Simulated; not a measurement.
ZrSi:
```cif
data_Si4Zr4
_chemical_formula_sum 'Zr4 Si4'
_space_group_name_H-M_alt 'Cmcm'
_space_group_IT_number 63
_space_group_name_Hall '-C 2c 2'
_cell_length_a 3.70560
_cell_length_b 9.81897
_cell_length_c 3.71784
_cell_angle_alpha 90.000
_cell_angle_beta 90.000
_cell_angle_gamma 90.000
loop_
_space_group_symop_operation_xyz
  'x, y, z'
  '-x, -y, -z'
  '-x, -y, z+1/2'
  'x, y, -z+1/2'
  'x, -y, -z'
  '-x, y, z'
  '-x, y, -z+1/2'
  'x, -y, z+1/2'
  'x+1/2, y+1/2, z'
  '-x+1/2, -y+1/2, -z'
  '-x+1/2, -y+1/2, z+1/2'
  'x+1/2, y+1/2, -z+1/2'
  'x+1/2, -y+1/2, -z'
  '-x+1/2, y+1/2, z'
  '-x+1/2, y+1/2, -z+1/2'
  'x+1/2, -y+1/2, z+1/2'
loop_
_atom_site_label
_atom_site_type_symbol
_atom_site_symmetry_multiplicity
_atom_site_Wyckoff_symbol
_atom_site_fract_x
_atom_site_fract_y
_atom_site_fract_z
_atom_site_occupancy
Zr1 Zr 4 c 0.00000 0.64534 0.25000 1
Si1 Si 4 c 0.00000 0.07863 0.75000 1
```
(The calculation used a cell of 4 atoms; values per cell refer to that cell.)

Relaxed with LDA.

Decompose the optical modes at the zone centre into irreducible representations, and say which are infrared and Raman allowed.

Point group mmm: Γ_opt = 2Ag + 2B1g + B1u + B2u + 2B3g + B3u. Infrared: B1u, B2u, B3u. Raman: Ag, B1g, B3g.

Assign frequencies (DFPT, LDA in a plane-wave PAW code).

B1g 163, B3g 166, Ag 198, B2u 314, B1u 319, B1g 324, B3u 359, Ag 374, B3g 411 cm⁻¹.

Subscripts of B labels follow the axes of the standard setting.

The first step of the workflow began from a Materials Project structure, measured or hypothetical; the Crystallography Open Database files this formula in space group No. 63, but the cells were not matched. Its standing as an ambient phase is unchecked. Symmetry was held in the LDA relaxation; of distortions, only those at the zone centre were tested. No spin polarisation was allowed. As this level gives no gap, phonon frequencies hold no LO–TO term and depend on the k-mesh and smearing (Fermi–Dirac, 0.1 eV here).

Potentials: the later of the program's two PAW sets.
